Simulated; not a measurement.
**Calculated electric field gradients for TiTl2I6O18**

The cell is a diffraction structure from the COD, its atoms then relaxed with PBE in this cell.

Space group R-3:H (No. 148); a = 11.4167, c = 11.3953 Å, γ = 120.00°.

| site | Wyckoff | site symmetry | x | y | z |
| --- | --- | --- | --- | --- | --- |
| Ti | 3b | -3. | 0.0000 | 0.0000 | 0.5000 |
| Tl | 6c | 3. | 0.0000 | 0.0000 | 0.8310 |
| I | 18f | 1 | 0.3153 | 0.0498 | 0.3896 |
| O10 | 18f | 1 | 0.1542 | 0.0583 | 0.3941 |
| O16 | 18f | 1 | 0.3770 | 0.1379 | 0.5307 |
| O22 | 18f | 1 | 0.3986 | 0.1911 | 0.2873 |

One atom of each set is listed; the run and its k-mesh use a cell of 27 atoms with edges of 7.61, 7.61, 7.61 Å.

All values are calculated (DFT, r2SCAN, plane waves and PAW, scalar-relativistic, 500 eV cutoff, Γ-centred 3×3×3 k-points, Fermi–Dirac smearing 0.02 eV), not measured.

Conventions: |V_zz| ≥ |V_yy| ≥ |V_xx|, η = (V_xx − V_yy)/V_zz, C_Q = eQV_zz/h.

⁴⁹Ti: I = 7/2, Q = 247.0 mb; ¹²⁷I: I = 5/2, Q = -688.2 mb; O-17: I = 5/2, Q = -25.58 mb. Nuclear quadrupole moments: year-2017 set (Pyykkö).

```json
{"site": "Ti", "atoms": "1", "first shell": "6 O at 1.96 Å", "V_zz (10²¹ V/m²)": "-0.81", "η": "0.00", "C_Q (MHz)": "-4.87"}
{"site": "Tl", "atoms": "2", "first shell": "9 O at 2.94–3.00 Å", "V_zz (10²¹ V/m²)": "3.05", "η": "0.00", "C_Q (MHz)": "–"}
{"site": "I", "atoms": "6", "first shell": "3 O at 1.83–1.89 Å", "V_zz (10²¹ V/m²)": "-54.6", "η": "0.35", "C_Q (MHz)": "908"}
{"site": "O10", "atoms": "6", "first shell": "1 I at 1.89 Å, 1 Ti at 1.96 Å, angle 137°; also 1 Tl at 2.99 Å", "V_zz (10²¹ V/m²)": "13.01", "η": "0.11", "C_Q (MHz)": "-8.05"}
{"site": "O16", "atoms": "6", "first shell": "1 I at 1.84 Å; also 1 I at 2.67 Å, 1 Tl at 2.94 Å", "V_zz (10²¹ V/m²)": "14.39", "η": "0.12", "C_Q (MHz)": "-8.90"}
{"site": "O22", "atoms": "6", "first shell": "1 I at 1.83 Å; also 1 I at 2.49 Å, 1 Tl at 3.00 Å", "V_zz (10²¹ V/m²)": "16.16", "η": "0.18", "C_Q (MHz)": "-9.99"}
```

An axis of threefold or higher order runs through Ti and Tl, so V_zz lies along it and η is zero. At O16 and O22 V_zz points along its bond to I (within 6°) in each case. At I V_zz stands upright on the plane through its three neighbours (within 11°).

Tl has no stable isotope with a ground-state quadrupole moment in the table, so no C_Q is given.

The largest force is 0.9 eV/Å, so the atoms aren't at the calculated equilibrium and relaxing them would move these values. Spin–orbit coupling is left out, which by the program's warning shifts gradients at and beside heavy atoms such as Tl by some per cent, and by up to a factor of two. With these PAW files V_zz is typically within 2 to 3 % of all-electron values, but misses above 10 % occur on I.

Hardware: 2 threads of Arm Neoverse N1 (aarch64; 36 cores open to the job, memory cap 5.0 GiB, no GPU), a shared host with a load of 1.0 a core. Wall time 1.8 min, CPU time 3.4 min, peak memory 2.1 GiB.
